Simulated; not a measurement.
With r²SCAN in a plane-wave PAW code, RuSe2 in the cubic phase (Pa-3; Ru on 4a, Se on 8c) relaxes to a = 5.971 Å. Ru has 6 nearest neighbours from 2.49 Å (octahedral); Se has 4 nearest neighbours from 2.48 Å (tetrahedral). Against the elements it lies at -0.53 eV/atom, with no fitted shifts.

The Kohn–Sham gap is 0.50 eV (indirect). The valence maximum lies on the Γ–X line, 83 % of the way from Γ and the conduction minimum at Γ.

The workflow started from a Materials Project entry (that database holds measured and hypothetical structures alike); the Crystallography Open Database files this formula in space group No. 205, but the cells were not matched. Its standing as an ambient phase is unchecked. The r²SCAN relaxation kept the symmetry of its start; its stability against distortions is not shown here. The run is not spin-polarised. The references are the lowest solids computed at this level, not always the standard phases. Scalar-relativistic: spin–orbit coupling is off unless named, which matters more the heavier the elements.

Potentials: the later of the program's two PAW sets.
